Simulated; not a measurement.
BRh:
```
CELL_PARAMETERS angstrom
      2.68050     0.00000     0.00000
      0.00000     2.68050     0.00000
      0.00000     0.00000     2.68050
ATOMIC_POSITIONS crystal
  Rh 0.00000 0.00000 0.00000
  B  0.50000 0.50000 0.50000
```

Relaxed with PBEsol. Special points in fractions of this cell's reciprocal vectors: Γ (0.000, 0.000, 0.000); X (0.000, 0.500, 0.000); M (0.500, 0.500, 0.000); R (0.500, 0.500, 0.500).

List the band energies nearest the Fermi level at these points for plane-wave PAW PBEsol with spin–orbit coupling.

In eV from the Fermi level; about four levels below and three above (degenerate sets whole), none deeper than 8.9 eV; points with the same levels are listed once.

```json
[
 {"k": "Γ", "below": "-1.74 -1.74 -1.74 -1.74 -1.46 -1.46", "above": "1.87 1.87 2.05 2.05 2.05 2.05"},
 {"k": "X", "below": "-4.45 -4.45 -1.40 -1.40", "above": "0.61 0.61 6.92 6.92"},
 {"k": "M", "below": "-3.15 -3.15 -0.13 -0.13", "above": "3.46 3.46 4.16 4.16"},
 {"k": "R", "below": "-0.01 -0.01 -0.01 -0.01", "above": "5.54 5.54 5.84 5.84 5.84 5.84"}
]
```

Space group Pm-3m (CsCl type). A made-up cell: these elements were put on the sites of a structure type; neither database checked (COD, Materials Project) lists it. Whether it is the stable phase at ambient conditions was not checked. Symmetry was held in the PBEsol relaxation. At this level the phase is dynamically unstable (imaginary phonons). No spin polarisation was allowed.

Potentials: the earlier of the program's two PAW sets. The files were generated under PBE; for other functionals the program regenerates the frozen cores, and for LDA and PBEsol the local potential too.
